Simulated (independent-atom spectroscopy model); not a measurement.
X-ray reflectivity of CoSi₂ / SrTiO₃

Simulated: specular X-ray reflectivity by Parratt recursion with Névot-Croce roughness and Henke factors; no beam divergence or background; θ is the grazing angle of incidence, not 2θ. Photon energy 8047.8 eV; layers from the top.

| layer | density (g/cm³) | thickness (nm) | roughness of its top (nm) |
| --- | --- | --- | --- |
| CoSi₂ | 4.69 | 52.2 | 0.86 |
| SrTiO₃ | 5.12 | substrate | 0.93 |

(θ (°), log₁₀ R): (0.070, -0.02), (0.090, -0.02), (0.110, -0.03), (0.130, -0.03), (0.150, -0.04), (0.170, -0.05), (0.190, -0.06), (0.210, -0.07), (0.230, -0.08), (0.250, -0.10), (0.270, -0.14), (0.290, -0.22), (0.310, -0.47), (0.330, -0.80), (0.350, -0.99), (0.370, -1.23), (0.390, -1.32), (0.410, -1.53), (0.430, -1.65), (0.450, -1.71), (0.470, -1.89), (0.490, -2.01), (0.510, -2.03), (0.530, -2.16), (0.550, -2.31), (0.570, -2.34), (0.590, -2.39), (0.610, -2.54), (0.630, -2.64), (0.650, -2.64), (0.670, -2.72), (0.690, -2.87), (0.710, -2.93), (0.730, -2.92), (0.750, -3.02), (0.770, -3.17), (0.790, -3.20), (0.810, -3.20), (0.830, -3.30), (0.850, -3.44)

The reflectivity stays below one half from 0.31° on. Away from its ends the grid shows no minima deeper than 0.02 in log₁₀ R, and log₁₀ R is -3.4 at 0.85°.
